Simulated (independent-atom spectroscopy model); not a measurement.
MnCl₂: microprobe k-ratios

Material: MnCl₂, density 3.05 g/cm³ (from a cell in the Crystallography Open Database). k-ratios are calculated against notional pure-element standards by Monte Carlo with 8000 tracks; absorption is included, secondary fluorescence is not, and H to Be give no line.

Beam 10 keV at normal incidence, take-off angle 52.5°.

```
 line  mass share (%)  k-ratio  k / mass fraction  escaping fraction  mean depth (nm)
Mn Kα            43.7    0.406               0.93               0.99              160
Cl Kα            56.3    0.575               1.02               0.96              260
```

Run: 0.26 s of CPU time on 1 thread of Intel(R) Xeon(R) Processor @ 2.60GHz (shared host), peak memory 0.87 GiB. The time includes the standards where they had not yet been cached.
